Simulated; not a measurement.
An input:

Input:
```yaml
crystal:
  lattice:
    - [6.1737290942, 0.0, 0.0]
    - [0.0, 3.7280711401, 0.0]
    - [0.0, 0.0, 7.0867795157]
  atoms:
    - { symbol: Ti, position: [0.4819901096, 0.75, 0.3164467898] }
    - { symbol: Ti, position: [0.5180098904, 0.25, 0.6835532102] }
    - { symbol: Ti, position: [0.0180098904, 0.25, 0.8164467898] }
    - { symbol: Ti, position: [0.9819901096, 0.75, 0.1835532102] }
    - { symbol: Si, position: [0.268749702, 0.25, 0.1158492142] }
    - { symbol: Si, position: [0.731250298, 0.75, 0.8841507858] }
    - { symbol: Si, position: [0.231250298, 0.75, 0.6158492142] }
    - { symbol: Si, position: [0.768749702, 0.25, 0.3841507858] }
    - { symbol: Cu, position: [0.655123259, 0.25, 0.0683814218] }
    - { symbol: Cu, position: [0.344876741, 0.75, 0.9316185782] }
    - { symbol: Cu, position: [0.844876741, 0.75, 0.5683814218] }
    - { symbol: Cu, position: [0.155123259, 0.25, 0.4316185782] }
kpoints:
  mp_grid: { grid: [7, 11, 6] }
hamiltonian:
  xc: r2scan
  pseudopotentials: { kind: paw }
scf:
  occupations: { method: gaussian, width: 0.05 }
relax:
  f_tol: 0.01
  max_steps: 60
  cell: { stress_tol: 0.015 }
output: { eigenvalues: true }
```

Task: How many symmetry operations and irreducible k-points will the run report?

Result: 8 operations, 96 of 462 k-points.

Task: With a cutoff of 500 eV, how many plane waves at Γ?

Result: 4127.

It took very roughly 13 core-minutes on shared server cores.

Space group Pnma. The first step of the workflow began from a Materials Project structure, measured or hypothetical; the Crystallography Open Database copy checked does not list it. Whether it is the stable phase at ambient conditions was not checked. The r²SCAN relaxation kept the symmetry of its start; whether a distortion lowers the energy is not shown. No spin polarisation was allowed.

Potentials: the later of the program's two PAW sets.

The program is a plane-wave DFT code.
